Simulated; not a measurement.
CsSnI3 (cubic perovskite), relaxed with PBE (plane waves, PAW): a = b = c = 6.2714 Å, α = β = γ = 90.00°.

| Item | Result |
|---|---|
| gap (eV) | 0.46 |
| B₀ by P(V) fit (GPa) | 15.3 |

Q: The same phase is relaxed and computed with HSE06 in the same code. What are the cell and these values now?

A: a = 6.2605 Å, b = 6.2605 Å, c = 6.2605 Å, α = 90.00°, β = 90.00°, γ = 90.00°.

- gap (eV): 0.77
- B₀ by P(V) fit (GPa): 16.6

Not the usual ambient phase: CsSnI3, cubic perovskite. All cells were relaxed under the symmetry of their starts (and spin orders); stability against distortions was not tested throughout. Spin–orbit coupling is left out wherever it is not named.

Potentials: the later of the program's two PAW sets.

The program is a plane-wave DFT code.
